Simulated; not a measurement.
SrPt3P (space group P4/nmm)

```
SrPt3P
1.0
    5.87880     0.00000     0.00000
    0.00000     5.87880     0.00000
    0.00000     0.00000     5.44575
Pt Sr P
6 2 2
Direct
  0.00000   0.50000   0.13696
  0.50000   0.00000   0.86304
  0.25000   0.25000   0.50000
  0.25000   0.75000   0.50000
  0.75000   0.75000   0.50000
  0.75000   0.25000   0.50000
  0.00000   0.00000   0.00000
  0.50000   0.50000   0.00000
  0.00000   0.50000   0.72331
  0.50000   0.00000   0.27669
```

The atoms move by Q₁u₁ + Q₂u₂ at fixed cell; u₁ and u₂ are patterns at Γ from a DFPT run on a 6×6×8 mesh.

```
atom                       u₁                      u₂
----  -----------------------  ----------------------
Pt1    (0.000, -0.007, 0.000)  (0.000, 0.000, -1.000)
Pt2    (0.000, -0.007, 0.000)   (0.000, 0.000, 1.000)
Pt3    (-0.107, 0.065, 0.013)   (0.000, 0.000, 0.000)
Pt4    (0.107, 0.065, -0.013)   (0.000, 0.000, 0.000)
Pt5   (-0.107, 0.065, -0.013)   (0.000, 0.000, 0.000)
Pt6     (0.107, 0.065, 0.013)   (0.000, 0.000, 0.000)
Sr7     (0.000, 0.081, 0.000)   (0.000, 0.000, 0.000)
Sr8     (0.000, 0.081, 0.000)   (0.000, 0.000, 0.000)
P9     (0.000, -1.000, 0.000)  (0.000, 0.000, -0.633)
P10    (0.000, -1.000, 0.000)   (0.000, 0.000, 0.633)
```

All values below come from PBE (plane waves to 420 eV, PAW, scalar-relativistic). k mesh 7×7×7 (Γ-centred), Fermi-Dirac smearing 0.05 eV. With partly filled bands, energies and forces of such displacements shift with the k mesh and the smearing. Spin-orbit coupling is left out, though Pt is heavy. SrPt3P is run without spin polarisation. This is the antiperovskite-like structure of the known superconductor SrPt3P, with the cell and atoms relaxed in PBE. SrPt3P was relaxed with its symmetry unable to fall.

Predict the largest force (eV/Å) at all points of the grid Q₁ = -0.252, -0.168, -0.084, 0.000, 0.084, 0.168, 0.252 by Q₂ = -0.162, -0.108, -0.054, 0.000, 0.054, 0.108, 0.162.

largest force (eV/Å), with Q₁ across and Q₂ down:

```tsv
Q₂ \ Q₁	-0.252	-0.168	-0.084	0.000	0.084	0.168	0.252
-0.162	1.93	1.56	1.52	1.51	1.52	1.56	1.93
-0.108	2.08	1.28	1.00	0.99	1.00	1.28	2.08
-0.054	2.25	1.38	0.65	0.49	0.65	1.38	2.25
0.000	2.43	1.49	0.70	0.00	0.70	1.49	2.43
0.054	2.62	1.61	0.76	0.47	0.76	1.61	2.62
0.108	2.82	1.73	0.90	0.92	0.90	1.73	2.82
0.162	3.03	1.85	1.35	1.37	1.35	1.85	3.03
```

(A displaced cell: forces are minus the slopes of the energy, force constants its curvatures, and phonons follow from these.)
